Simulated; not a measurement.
## Is this Er2Si3 stable against decomposition?

These are results of DFT PBE, scalar-relativistic, plane waves, PAW, and for the lanthanide a 4f-in-core norm-conserving potential, not measurements. All cells share a 770 eV cutoff and Γ-centred k meshes spaced about 0.3 Å⁻¹ or finer (0.25 for metals, 2π included). No spin polarisation.

The zero of energy is the elements' standard structures at the same level; no fitted shifts are applied.

These are static total energies at zero pressure.

The competitors are the elements and 3 reference phases of this chemical system (from databases or known types: Er5Si3, Er5Si4, ErSi), relaxed at the same level; other known phases may be missing.

The candidate was reached from: Sb2Te3 type (R-3m).

Space group R-3m:H (No. 166). a = 4.271 Å, b = 4.271 Å, c = 19.080 Å, α = 90.00°, β = 90.00°, γ = 120.00°
| atom | site | symmetry | x | y | z |
| --- | --- | --- | --- | --- | --- |
| Er | 6c | 3m | 0.3333 | 0.6667 | 0.2609 |
| Si | 6c | 3m | 0.6667 | 0.3333 | 0.1696 |
| Si | 3a | -3m | 0.0000 | 0.0000 | 0.0000 |

Question: Is it stable, and against what?

Answer: Not stable. Its formation energy is -0.530 eV/atom. The lowest competing mixture at this composition is this:

```json
{"phase": "Si", "space group": "-", "source": "element", "share of atoms": "0.2000", "ΔE_f (eV/atom)": "-0.0007"}
{"phase": "ErSi", "space group": "Cmcm (No. 63)", "source": "COD", "share of atoms": "0.8000", "ΔE_f (eV/atom)": "-0.819"}
```

The lowest database cell of Si (-0.0007) lies slightly below the reference, hence the non-zero entry.

The mixture lies at -0.655 eV/atom, and the candidate lies 125 meV/atom above it. The candidate matches no cell in the subsets of the Crystallography Open Database and the Materials Project at hand. It is metastable at best. Phonons aren't part of this comparison. It holds Si–Si nets (shortest 2.47 Å).

The lanthanide is trivalent by construction, without f bands, f moments or other valences. The reference runs of the other elements, and any phases without the lanthanide, used 420 eV, which shifts energies against them by under 10 meV/atom. The lanthanide's reference is the lowest of its hcp, dhcp and fcc cells.
